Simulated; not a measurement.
Y$_{5}$Si$_{3}$:
```
Y5Si3
1.0
    8.45097     0.00000     0.00000
   -4.22549     7.31876     0.00000
    0.00000     0.00000     6.38067
Y Si
10 6
Cartesian
 -3.19649   5.53649   4.78550
 -1.02899   1.78227   1.59517
  2.05798   0.00000   1.59517
  6.39299   0.00000   4.78550
  1.02899   1.78227   4.78550
  3.19649   5.53649   1.59517
  0.00000   4.87917   3.19033
  4.22549   2.43959   3.19033
  4.22549   2.43959   0.00000
  0.00000   4.87917   0.00000
  3.33317   0.00000   4.78550
  5.11780   0.00000   1.59517
  1.66659   2.88661   1.59517
  2.55890   4.43214   4.78550
 -1.66659   2.88661   4.78550
 -2.55890   4.43214   1.59517
```

Relaxed with PBE. Special points in fractions of this cell's reciprocal vectors: Γ (0.000, 0.000, 0.000); M (0.500, 0.000, 0.000); K (0.333, 0.333, 0.000); A (0.000, 0.000, 0.500); L (0.500, 0.000, 0.500); H (0.333, 0.333, 0.500).

### Question
List the band energies nearest the Fermi level at these points for PBE (plane waves, PAW).

### Answer
In eV from the Fermi level; about four levels below and three above (degenerate sets whole), none deeper than 8.9 eV; points with the same levels are listed once.

```csv
k,below,above
Γ,-0.33 -0.31 -0.25 -0.25,0.36 0.36 0.68
M,-0.71 -0.61 -0.28 -0.20,0.33 0.39 0.45
K,-0.33 -0.29 -0.29 -0.13,0.43 0.61 0.62 0.62
A,-0.02 -0.02 -0.02 -0.02,1.17 1.17 1.24 1.24
L,-0.92 -0.92 -0.19 -0.19,0.26 0.26 0.45 0.45
H,-0.91 -0.91 -0.14 -0.14,0.25 0.25 0.25 0.25
```

Space group P6_3/mcm. The first step of the workflow began from a Materials Project structure, measured or hypothetical; the Crystallography Open Database copy checked does not list it. Whether it is the stable phase at ambient conditions was not checked. Symmetry was held in the PBE relaxation; its stability against distortions is not shown here. No spin polarisation was allowed. Scalar-relativistic: spin–orbit coupling is off unless named, which matters more the heavier the elements.

Potentials: the later of the program's two PAW sets.
